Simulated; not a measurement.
TaSe2:
Space group P6₃/mmc (No. 194); a = b = 3.3920 Å, c = 12.2081 Å, α = β = 90.00°, γ = 120.00°

| atom | site | symmetry | x | y | z |
|---|---|---|---|---|---|
| Ta | 2b | -6m2 | 0.0000 | 0.0000 | 0.2500 |
| Se | 4f | 3m. | 0.3333 | 0.6667 | 0.1140 |

Relaxed at zero pressure with DFT-LDA with PAW potentials.

Problem. The volume is lowered by 6 % and shape and atoms relax at that volume. What pressure results, and how do the axes share the change?

Solution. 3.9 GPa; a -1.2 %, b -1.2 %, c -3.6 %; the energy rises by 13 meV/atom.

Problem. Give the new structure.

Solution. 
Space group P6₃/mmc (No. 194); a = b = 3.350 Å, c = 11.768 Å, α = β = 90.00°, γ = 120.00°

```tsv
atom	site	symmetry	x	y	z
Ta	2b	-6m2	0.0000	0.0000	0.2500
Se	4f	3m.	0.3333	0.6667	0.1087
```

The phase is kept; no other phase was compared at this pressure.

Space group P6_3/mmc. The workflow started from an entry of the Crystallography Open Database (COD), which files this formula under 5 space groups. Its standing as an ambient phase is unchecked. Symmetry was held in the LDA relaxation; its stability against distortions is not shown here. The run is not spin-polarised. A crystal of weakly bound layers computed without a dispersion correction: the cell and the soft elastic constants depend strongly on that. Scalar-relativistic: spin–orbit coupling is off unless named, which matters more the heavier the elements.

Potentials: the later of the program's two PAW sets.
